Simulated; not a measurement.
Starting cell, Ge (diamond):

```
CELL_PARAMETERS angstrom
      0.00000     5.62196     5.62196
      2.81098     0.00000     2.81098
      2.81098     2.81098     0.00000
ATOMIC_POSITIONS crystal
  Ge 0.00000 0.00000 0.00000
  Ge 0.50000 0.00000 0.00000
  Ge 0.12500 0.25000 0.25000
  Ge 0.62500 0.25000 0.25000
```

A phonon eigenvector at L = (0.5, 0.0, 0.0) is frozen into this cell: atom i moves by Q times the vector below, so Q is the largest atomic displacement, in Å. The cell is held. It is one choice among 2 degenerate patterns. (q is in reciprocal vectors of the primitive cell; the cell shown is doubled to hold the pattern.)

```tsv
atom	x	y	z
Ge1	0.285	-0.520	0.805
Ge2	-0.285	0.520	-0.805
Ge3	0.285	-0.520	0.805
Ge4	-0.285	0.520	-0.805
```

All values below come from LDA (plane waves to 420 eV, PAW, scalar-relativistic). k mesh 5×10×10 (Γ-centred), Fermi-Dirac smearing 0.05 eV. The energy includes the smearing's −TS. With partly filled bands, energies and forces of such displacements shift with the k mesh and the smearing. Ge was relaxed with its symmetry unable to fall. The relaxation of Ge began in C2/m and ended in this group. ΔE is measured from the undisplaced structure. The last digit holds for this mesh only.

```json
[
 {"Q (Å)": "-0.1000", "ΔE (meV/cell)": "withheld"},
 {"Q (Å)": "-0.0833", "ΔE (meV/cell)": "12.84"},
 {"Q (Å)": "-0.0667", "ΔE (meV/cell)": "8.18"},
 {"Q (Å)": "-0.0500", "ΔE (meV/cell)": "4.59"},
 {"Q (Å)": "-0.0333", "ΔE (meV/cell)": "2.03"},
 {"Q (Å)": "-0.0167", "ΔE (meV/cell)": "0.51"},
 {"Q (Å)": "0.0000", "ΔE (meV/cell)": "0.00"},
 {"Q (Å)": "0.0167", "ΔE (meV/cell)": "0.51"},
 {"Q (Å)": "0.0333", "ΔE (meV/cell)": "2.03"},
 {"Q (Å)": "0.0500", "ΔE (meV/cell)": "4.59"},
 {"Q (Å)": "0.0667", "ΔE (meV/cell)": "8.18"},
 {"Q (Å)": "0.0833", "ΔE (meV/cell)": "12.84"},
 {"Q (Å)": "0.1000", "ΔE (meV/cell)": "withheld"}
]
```

### Question
Fit an even polynomial form (powers 2, 4) to the given rows and predict ΔE at Q = 0.1000.

### Answer
Least squares on the 11 given rows: ΔE = (1824)·Q² + (3785)·Q⁴, in meV/cell with Q in Å; root-mean-square residual 0.005 meV/cell. At 0.1000 the fit gives 18.62 meV/cell; the calculation gives 18.60 meV/cell, so the extrapolation is off by 0.02 (+0.1 %). The quadratic term alone would give 18.24 meV/cell.

(A displaced cell: forces are minus the slopes of the energy, force constants its curvatures, and phonons follow from these.)
